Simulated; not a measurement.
NiO:
```xyz
4
Lattice="0.0000 2.5536 2.5536 2.5536 0.0000 2.5536 2.5536 2.5536 0.0000" Properties=species:S:1:pos:R:3 pbc="T T T"
Ni     0.0000     0.0000     0.0000
O      1.2768     1.2768     1.2768
Ni     2.5536     2.5536     2.5536
O      3.8304     3.8304     3.8304
```
Starting moments (μB, in the order of the atoms Ni O Ni O): 1.0 0.0 -1.0 0.0.

Relaxed with PBEsol. Special points in fractions of this cell's reciprocal vectors: Γ (0.000, 0.000, 0.000); X (0.500, 0.000, 0.500); U (0.625, 0.250, 0.625); K (0.375, 0.375, 0.750); L (0.500, 0.500, 0.500); W (0.500, 0.250, 0.750).

Question: List the band energies nearest the Fermi level at these points for plane-wave PAW PBEsol.

Answer: In eV from the Fermi level; about four levels below and three above (degenerate sets whole), none deeper than 8.9 eV; points with the same levels are listed once.

| k | below | above |
|---|---|---|
| Γ ↑ | -1.23 -1.23 -1.23 -0.33 -0.33 | 0.93 0.93 0.93 |
| X ↑ | -1.76 -1.76 -0.62 -0.51 -0.36 | 0.67 0.67 6.09 |
| U ↑ | -0.80 -0.57 -0.42 -0.17 | 0.69 6.60 8.05 |
| L ↑ | -1.53 -1.53 -0.75 -0.57 -0.57 | 0.40 0.40 6.14 |
| W ↑ | -0.54 -0.54 -0.51 -0.48 | 0.31 7.30 7.42 |

Space group Pm-3m (CsCl type). A made-up cell: these elements were put on the sites of a structure type; neither database checked (COD, Materials Project) lists it. It is not the phase usual at ambient conditions (space group No. 225). Symmetry was held in the PBEsol relaxation, as lowered by the spin order. At this level the phase is mechanically unstable. Spin order of the final state: antiferromagnetic, chosen from 3 collinear starts compared on coarse meshes (ties went to the first, and starts can fall back to one state), not a proven ground state. No Hubbard U is applied. The compound may be a true metal, but semilocal functionals without U, or a wrong spin order, can also close a gap. Point labels and valley counts follow the cell and symmetry of the run, lower than the named group.

Potentials: the earlier of the program's two PAW sets. The files were generated under PBE; for other functionals the program regenerates the frozen cores, and for LDA and PBEsol the local potential too.
